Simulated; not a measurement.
YSi2Ir2: a prediction, then the measurements

Computed with DFT r2SCAN, scalar-relativistic, plane waves, PAW.

Cutoff 500 eV; k points 12×12×12 on the computed 5-atom cell (Γ-centred); Gaussian smearing, width 0.10 eV; no spin polarisation.

Relaxed structure, symmetry kept:

```yaml
crystal:
  lattice:
    - [-2.03095, 2.03095, 4.96739]
    - [2.03095, -2.03095, 4.96739]
    - [2.03095, 2.03095, -4.96739]
  atoms:
    - { symbol: Y, position: [0.00000, 0.00000, 0.00000] }
    - { symbol: Si, position: [0.37768, 0.37768, 0.00000] }
    - { symbol: Si, position: [0.62232, 0.62232, 0.00000] }
    - { symbol: Ir, position: [0.75000, 0.25000, 0.50000] }
    - { symbol: Ir, position: [0.25000, 0.75000, 0.50000] }
```

| Item | Value |
| --- | --- |
| Space group | I4/mmm (No. 139) |
| Volume per atom | 16.39 Å³ |
| Generalised Kohn–Sham band gap | none (metal) |
| Density of states at the Fermi level | 2.06 states/eV per cell |
| Löwdin character within 0.5 eV of the Fermi level | Ir 5d 34 %, Y 4d 31 %, Si 3p 21 %, unprojected 7 % |
| Bulk modulus | 185 GPa |
| Its pressure derivative | 4.9 |
| Bader charges (e) | Y (1 in the cell) 1.79, Si (2 in the cell) 0.76, Ir (2 in the cell) -1.65 |

Spin-orbit coupling is left out, which matters for the bands of heavy elements.

**Measured values to compare with.**

From “Superconductivity in the YIr2Si2 and LaIr2Si2 Polymorphs”, 2012, arxiv:1205.6667, for a powder of YSi2Ir2 at 300 K: lattice constant a 4.0483 ± 0.0002 Å.

A measured lattice constant a of YSi2Ir2 is 4.0483 Å (300 K; powder; the paper above); the calculated 4.062 Å misses it by +0.3 %. The calculation is for 0 K without zero-point motion.

Wall times with 5 atoms in the input, where recorded: r2SCAN cell relaxation, 1.8 min; r2SCAN single point, 2 min; r2SCAN fixed-volume relaxation (6 runs), 1.8 to 2.2 min each. They ran on 2 threads of Arm Neoverse V2. Launch command: `dft run input.yaml --threads 2 --pin off --max-ram 5120MiB --backend cpu --events-out ev --progress --plain --runs-dir out`. The times give a sense of scale, and aren't a controlled comparison. The hosts were shared, and the program was a development build.
